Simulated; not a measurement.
NbN (rock salt, Fm-3m) under volume change, r²SCAN (plane waves, PAW), scaled uniformly.

| V (Å³/atom) | E − E(relaxed) (meV/atom) | P (GPa) |
|---|---|---|
| 9.766 | 103.5 | 37.36 |
| 10.088 | 43.4 | 22.84 |
| 10.410 | 10.2 | 10.50 |
| 10.732 | 0.0 | -0.02 |
| 11.054 | ? | ? |
| 11.376 | ? | ? |
| 11.697 | 75.1 | -23.06 |

Q: Complete the blanks.

A: 
- 11.376, E − E(relaxed) (meV/atom): 35.1
- 11.376, P (GPa): -16.58
- 11.054, E − E(relaxed) (meV/atom): 9.3
- 11.054, P (GPa): -8.96

Q: What does a third-order Birch–Murnaghan fit give for V₀, B₀ and B′?

A: V₀ = 10.73 Å³/atom, B₀ = 323 GPa, B′ = 4.4.

Symmetry was held in the r²SCAN relaxation; of distortions, only those at the zone centre were tested. The run is not spin-polarised.

Potentials: the later of the program's two PAW sets.
